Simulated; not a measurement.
Given:

KNbO₃:
```cif
data_KNbO3
_chemical_formula_sum 'Nb1 K1 O3'
_space_group_name_H-M_alt 'P 1'
_space_group_IT_number 1
_cell_length_a 3.96948
_cell_length_b 3.96948
_cell_length_c 4.06650
_cell_angle_alpha 90.000
_cell_angle_beta 90.000
_cell_angle_gamma 90.000
loop_
_space_group_symop_operation_xyz
  'x, y, z'
loop_
_atom_site_label
_atom_site_type_symbol
_atom_site_fract_x
_atom_site_fract_y
_atom_site_fract_z
_atom_site_occupancy
Nb1 Nb 0.50000 0.50000 0.44848 1
K1 K 0.00000 0.00000 0.93363 1
O1 O 0.50000 0.50000 0.90582 1
O2 O 0.50000 0.00000 0.40903 1
O3 O 0.00000 0.50000 0.40903 1
```

This is the PBEsol-relaxed structure.

Question: All from PBEsol in a plane-wave PAW code, unless another level is named. Estimate the smallest direct gap on the standard path.

Answer: 2.43 eV.

Question: Give the band gap.

Answer: 1.57 eV (indirect).

Question: Predict the formation energy from the elements (no fitted shifts).

Answer: -2.56 eV/atom.

Question: Predict the HSE06 gap on the PBEsol cell.

Answer: 2.91 eV.

Space group P4mm. This is a known high-temperature phase of the composition, computed here at zero pressure and temperature. The PBEsol relaxation kept the symmetry of its start; whether a distortion lowers the energy is not shown. The run is not spin-polarised. The references are the lowest solids computed at this level, not always the standard phases (solids in place of the gases). Scalar-relativistic: spin–orbit coupling is off unless named, which matters more the heavier the elements.

Potentials: the later of the program's two PAW sets.
